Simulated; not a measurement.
With the unnamed program at the PBEsol level (PAW), Eu in the hexagonal phase (P6_3/mmc; Eu on 2d) relaxes to a = 3.794 Å, c = 6.093 Å.

Electronic character: metallic (no gap). The magnetic state found is ferromagnetic. The net moment is 7.53 μB per atom.

The first step of the workflow began from a Materials Project structure, measured or hypothetical; the Crystallography Open Database copy checked does not list it. It is not the phase usual at ambient conditions (space group No. 229). The cell was relaxed with PBEsol under the symmetry of its start; whether a distortion lowers the energy is not shown. The final state is ferromagnetic, chosen from 5 collinear starts compared on coarse meshes (ties went to the first, and starts can fall back to one state), not a proven ground state. Caveat: open 4f shells can settle in a state that is not the lowest. No Hubbard U is applied. Axis ratios of metals converge slowly with the k-mesh, so a and c are less sure than the volume. Spin–orbit coupling is left out wherever it is not named.

Potentials: the earlier of the program's two PAW sets. The files were generated under PBE; for other functionals the program regenerates the frozen cores, and for LDA and PBEsol the local potential too.
